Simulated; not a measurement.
Stress against strain in Sc

```xyz
1
Lattice="0.0000 2.2705 2.2705 2.2705 0.0000 2.2705 2.2705 2.2705 0.0000" Properties=species:S:1:pos:R:3 pbc="T T T"
Sc    0.0000    0.0000    0.0000
```

The conventional cell has a = 4.541 Å, b = 4.541 Å, c = 4.541 Å, α = 90.00°, β = 90.00°, γ = 90.00°. Sc (atom 1) has 12 Sc at 3.21 Å as nearest neighbours.

The cell is COD entry 9008483, as deposited and not checked against the literature; nothing was relaxed.

Spin polarisation is left out, and whether a magnetic state lies lower isn't shown here.

The calculation used DFT, PBEsol, all-electron LAPW, scalar-relativistic.

The runs use a Γ-centred 12×12×12 k mesh, Fermi–Dirac smearing of 0.03 eV, basis error target 0.25 meV/atom, no spin polarisation.

The strain is applied along the Cartesian axes of the cell as listed (the other components stay zero). Fractional coordinates are held (clamped ions).

σ is the change of stress from the unstrained cell, whose pressure is 0.47 GPa (positive in compression); in σ tension is positive, so slopes are stress–strain coefficients at that pressure. In a metal the k mesh adds noise.

Only quantities that a quadratic follows smoothly over the whole series are listed; rougher ones are left out.

```csv
εzz,σzz (GPa),σxx (GPa)
-0.0200,-1.58,-0.93
-0.0100,-0.78,-0.45
0.0000,0.00,0.00
0.0200,1.53,0.85
```

(1) Fit the series and read off the stiffness at zero strain.

(2) One run, at εzz = 0.0100, is withheld. Predict its row.

Answers

(1) Least-squares fits y = p0 + p1 x + p2 x² to the rows give σzz (GPa): p1 = 77.7, p2 = -66; σxx (GPa): p1 = 44.5, p2 = -100. So C11 = 78 GPa and C12 = 44 GPa, which gives B = (C11 + 2 C12)/3 = 55 GPa.

(2) The fits give 0.77, 0.44; the run gave 0.77, 0.43.

Run times: 5 timed runs behind this needed 3.9 to 7 s of wall time each (median 5.3 s), on one thread of Intel Xeon 6975P-C (Granite Rapids). Launch command: `dft run input.yaml --threads 1 --pin off --max-ram 3072MiB --backend cpu --events-out ev --progress --plain --runs-dir out`. The hosts were shared with other jobs. The program was a development build.
